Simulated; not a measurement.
A: LaSe (rock salt), a = 6.1070 Å, b = 6.1070 Å, c = 6.1070 Å, α = 90.00°, β = 90.00°, γ = 90.00°
B: PbSe (rock salt), a = 6.178 Å, b = 6.178 Å, c = 6.178 Å, α = 90.00°, β = 90.00°, γ = 90.00°
C: W (bcc, W type), a = 3.169 Å, b = 3.169 Å, c = 3.169 Å, α = 90.00°, β = 90.00°, γ = 90.00°

Scan: energy over volume and axial ratio (atoms clamped). One method and one kind of scan serve all of them; meshes and ranges differ. All were relaxed with their symmetry unable to fall. LaSe is run without spin polarisation. Spin-orbit coupling is left out. W is run without spin polarisation.

Question: Rank these by shear modulus C′ = (C11 − C12)/2 (fitted) (highest first), as r2SCAN (plane waves to 500 eV, PAW, scalar-relativistic) gives it.

Answer: C (170 GPa), A (79 GPa), B (57 GPa)

(A scan under strain: stresses follow from slopes of the energy per volume, elastic moduli from its curvatures.)
